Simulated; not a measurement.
Total density of states per atom from DFT-PBEsol with PAW potentials, in 0.25 eV bins, energy from the Fermi level:

```json
[
 {"E (eV)": "-7.85", "states/eV/atom": "0.64"},
 {"E (eV)": "-7.60", "states/eV/atom": "0.82"},
 {"E (eV)": "-7.35", "states/eV/atom": "0.91"},
 {"E (eV)": "-7.10", "states/eV/atom": "1.37"},
 {"E (eV)": "-6.85", "states/eV/atom": "1.37"},
 {"E (eV)": "-6.60", "states/eV/atom": "0.87"},
 {"E (eV)": "-6.35", "states/eV/atom": "0.80"},
 {"E (eV)": "-6.10", "states/eV/atom": "0.72"},
 {"E (eV)": "-5.85", "states/eV/atom": "0.69"},
 {"E (eV)": "-5.60", "states/eV/atom": "0.89"},
 {"E (eV)": "-5.35", "states/eV/atom": "0.78"},
 {"E (eV)": "-5.10", "states/eV/atom": "0.89"},
 {"E (eV)": "-4.85", "states/eV/atom": "1.07"},
 {"E (eV)": "-4.60", "states/eV/atom": "0.93"},
 {"E (eV)": "-4.35", "states/eV/atom": "1.24"},
 {"E (eV)": "-4.10", "states/eV/atom": "0.61"},
 {"E (eV)": "-3.85", "states/eV/atom": "0.08"},
 {"E (eV)": "-3.60", "states/eV/atom": "0.00"},
 {"E (eV)": "-3.35", "states/eV/atom": "0.00"},
 {"E (eV)": "-3.10", "states/eV/atom": "0.00"},
 {"E (eV)": "-2.85", "states/eV/atom": "0.00"},
 {"E (eV)": "-2.60", "states/eV/atom": "0.00"},
 {"E (eV)": "-2.35", "states/eV/atom": "0.00"},
 {"E (eV)": "-2.10", "states/eV/atom": "0.00"},
 {"E (eV)": "-1.85", "states/eV/atom": "0.00"},
 {"E (eV)": "-1.60", "states/eV/atom": "0.00"},
 {"E (eV)": "-1.35", "states/eV/atom": "0.00"},
 {"E (eV)": "-1.10", "states/eV/atom": "0.00"},
 {"E (eV)": "-0.85", "states/eV/atom": "0.00"},
 {"E (eV)": "-0.60", "states/eV/atom": "0.19"},
 {"E (eV)": "-0.35", "states/eV/atom": "0.37"},
 {"E (eV)": "-0.10", "states/eV/atom": "0.49"},
 {"E (eV)": "0.15", "states/eV/atom": "0.67"},
 {"E (eV)": "0.40", "states/eV/atom": "1.00"},
 {"E (eV)": "0.65", "states/eV/atom": "1.14"},
 {"E (eV)": "0.90", "states/eV/atom": "1.28"},
 {"E (eV)": "1.15", "states/eV/atom": "1.23"},
 {"E (eV)": "1.40", "states/eV/atom": "0.97"},
 {"E (eV)": "1.65", "states/eV/atom": "0.92"},
 {"E (eV)": "1.90", "states/eV/atom": "0.52"},
 {"E (eV)": "2.15", "states/eV/atom": "0.38"},
 {"E (eV)": "2.40", "states/eV/atom": "0.61"},
 {"E (eV)": "2.65", "states/eV/atom": "0.84"},
 {"E (eV)": "2.90", "states/eV/atom": "0.74"},
 {"E (eV)": "3.15", "states/eV/atom": "0.65"},
 {"E (eV)": "3.40", "states/eV/atom": "0.88"},
 {"E (eV)": "3.65", "states/eV/atom": "0.91"},
 {"E (eV)": "3.90", "states/eV/atom": "0.67"},
 {"E (eV)": "4.15", "states/eV/atom": "0.49"},
 {"E (eV)": "4.40", "states/eV/atom": "0.23"},
 {"E (eV)": "4.65", "states/eV/atom": "0.07"},
 {"E (eV)": "4.90", "states/eV/atom": "0.08"}
]
```

Problem. Which of these materials gives this?
A. Ti3O5, Cmcm (Pearson symbol oS32)
B. CsPH2O4, P2_1 (Pearson symbol mP16)
C. TiAl, R-3m (Al on 3a, Ti on 3b)
D. SiO2, Pbcn (Si on 4c, O on 8d)

Solution. A, Ti3O5, Cmcm (Pearson symbol oS32). Within 0.5 eV of the Fermi level: Ti 3d 89 %, O 2p 9 %. Projections are on Löwdin-orthogonalised atomic valence shells; empty p or d shells of many metals are not among them.

The workflow started from a Materials Project entry (that database holds measured and hypothetical structures alike); the Crystallography Open Database files this formula in space group No. 63, but the cells were not matched. Its standing as an ambient phase is unchecked. The cell was relaxed with PBEsol under the symmetry of its start; whether a distortion lowers the energy is not shown. Magnetic state: ferromagnetic, chosen from 3 collinear starts compared on coarse meshes (ties went to the first, and starts can fall back to one state), not a proven ground state. No Hubbard U is applied. The compound may be a true metal, but semilocal functionals without U, or a wrong spin order, can also close a gap.

Potentials: the later of the program's two PAW sets.
